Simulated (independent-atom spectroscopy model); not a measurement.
# Al₂ZnTe₄: neutron scattering length density

Material: Al₂ZnTe₄, density 4.959 g/cm³ (from a cell in the Crystallography Open Database). Computed from tabulated neutron scattering lengths and cross sections; absorption goes as the wavelength, and magnetic scattering is left out.

Wavelength 1 Å.

| Item | Value |
| --- | --- |
| Scattering length density | 1.67 × 10⁻⁶ Å⁻² |
| Critical q | 0.00917 Å⁻¹ |
| Absorption coefficient | 0.0537 cm⁻¹ |
| Incoherent coefficient | 0.00215 cm⁻¹ |
| N × coherent cross section (no crystal structure) | 0.114 cm⁻¹ |
| 1/e length, absorption and incoherent | 179 mm |
| X-ray scattering length density at Cu Kα (rₑNΣf₁, Henke) | 35.1 × 10⁻⁶ Å⁻² |
